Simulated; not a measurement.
Here is the system:

OsC (CsCl type, space group No. 221), a = 2.6664 Å, b = 2.6664 Å, c = 2.6664 Å, α = 90.00°, β = 90.00°, γ = 90.00°.

This is the PBEsol-relaxed structure.

**Question.** All from PBEsol (plane waves, PAW), unless another level is named. Estimate the bulk modulus (Birch–Murnaghan fit).

**Answer.** 421 GPa.

**Question.** And the elastic constants (relaxed ions, GPa)?

**Answer.** C11 = 992, C12 = 140, C44 = -15.8.

Space group Pm-3m (CsCl type). The cell is a constructed one: a structure type filled with these elements; neither database checked (COD, Materials Project) lists it. Its standing as an ambient phase is unchecked. Symmetry was held in the PBEsol relaxation. At this level the phase is dynamically unstable (imaginary phonons). The run is not spin-polarised. As this level gives no gap, shear constants depend on the k-mesh and smearing (Fermi–Dirac, 0.1 eV here). Spin–orbit coupling is left out wherever it is not named.

Potentials: the earlier of the program's two PAW sets. The files were generated under PBE; for other functionals the program regenerates the frozen cores, and for LDA and PBEsol the local potential too.
